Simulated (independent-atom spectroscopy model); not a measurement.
Simulated: specular X-ray reflectivity by Parratt recursion with Névot-Croce roughness and Henke factors; no beam divergence or background; θ is the grazing angle of incidence, not 2θ. Photon energy 6930.3 eV (λ = 1.7890 Å).

Task: A film of HfO₂ lies on Si (density 2.33 g/cm³, roughness 0.35 nm). What thickness, density and surface roughness give this curve?

(θ (°), log₁₀ R): (0.100, -0.02), (0.150, -0.03), (0.200, -0.04), (0.250, -0.05), (0.300, -0.09), (0.350, -0.15), (0.400, -0.23), (0.450, -0.37), (0.500, -0.60), (0.550, -0.94), (0.600, -1.47), (0.650, -2.32), (0.700, -2.68), (0.750, -2.17), (0.800, -1.99), (0.850, -1.99), (0.900, -2.09), (0.950, -2.30), (1.000, -2.63), (1.050, -3.16), (1.100, -4.34), (1.150, -4.04), (1.200, -3.37), (1.250, -3.13), (1.300, -3.06), (1.350, -3.10), (1.400, -3.22), (1.450, -3.45), (1.500, -3.80), (1.550, -4.35), (1.600, -4.96), (1.650, -4.51), (1.700, -4.15), (1.750, -3.98), (1.800, -3.94), (1.850, -3.98), (1.900, -4.10), (1.950, -4.29), (2.000, -4.55), (2.050, -4.84), (2.100, -4.99), (2.150, -4.92), (2.200, -4.79), (2.250, -4.71), (2.300, -4.69), (2.350, -4.73), (2.400, -4.82), (2.450, -4.96), (2.500, -5.11), (2.550, -5.25)

Result: The curve was made with thickness 10 nm, density 8.72 g/cm³ and roughness 0.77 nm. In a fit the fringe spacing fixes the thickness, the fringe contrast, and the critical angle where the film's is the higher one, the density, and the decay at high angle the roughness. Three successive clear minima on this grid, from 1.1° to 2.1°, give λ/(2Δsin θ) ≈ 10 nm without a refraction correction.
